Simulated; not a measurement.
MgSe:
```xyz
2
Lattice="0.0000 2.7328 2.7328 2.7328 0.0000 2.7328 2.7328 2.7328 0.0000" Properties=species:S:1:pos:R:3 pbc="T T T"
Mg     2.7328     2.7328     2.7328
Se     0.0000     0.0000     0.0000
```

Relaxed with HSE06. Special points in fractions of this cell's reciprocal vectors: Γ (0.000, 0.000, 0.000); X (0.500, 0.000, 0.500); U (0.625, 0.250, 0.625); K (0.375, 0.375, 0.750); L (0.500, 0.500, 0.500); W (0.500, 0.250, 0.750).

Question: List the band energies nearest the valence-band maximum at these points for HSE06 in a plane-wave PAW code.

Answer: In eV from the valence-band maximum; about four levels below and three above (degenerate sets whole), none deeper than 8.9 eV; points with the same levels are listed once.

```
k              below                above
-  -----------------  -------------------
Γ     0.00 0.00 0.00  3.55 8.43 8.43 8.43
X  -4.62 -1.93 -1.93      2.66 4.80 13.07
U  -4.08 -3.57 -1.55      3.94 7.26 10.14
L  -5.35 -0.63 -0.63       4.72 7.12 7.12
W  -3.58 -3.58 -2.68  5.51 8.09 8.60 8.60
```

Space group Fm-3m (rock salt). The HSE06 relaxation kept the symmetry of its start. The hybrid was solved on a coarse mesh, the path and, where they were found, the r²SCAN edge points; its band edges are the extreme levels among these. Scalar-relativistic: spin–orbit coupling is off unless named, which matters more the heavier the elements.

Potentials: the later of the program's two PAW sets.
